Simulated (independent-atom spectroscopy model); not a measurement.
# Microprobe k-ratios of ThAs₂

Material: ThAs₂, density 8.858 g/cm³ (from a cell in the Crystallography Open Database). Simulated microprobe data: single-scattering Monte Carlo (8000 tracks, Dirac elastic cross sections, Joy-Luo stopping), k-ratios against notional pure-element standards, absorption on the way out, no fluorescence or Coster-Kronig feeding. H to Be give no line.

Input settings:

```yaml
task: "epma"
elements: ["Th", "As"]
counts: [1, 2]
density: 8.858   # g/cm^3
beam_energy: 25.0   # keV
take_off_angle: 52.5   # deg
```

Beam 25 keV at normal incidence, take-off angle 52.5°.

```csv
line,mass share (%),k-ratio,k / mass fraction,escaping fraction,mean depth (nm)
Th Mα,60.8,0.535,0.88,0.68,460
As Lα,39.2,0.228,0.58,0.30,490
```

Run: 4.7 s of CPU time on 1 thread of Intel(R) Xeon(R) Processor @ 2.60GHz (shared host), peak memory 0.87 GiB. The time includes the standards where they had not yet been cached.
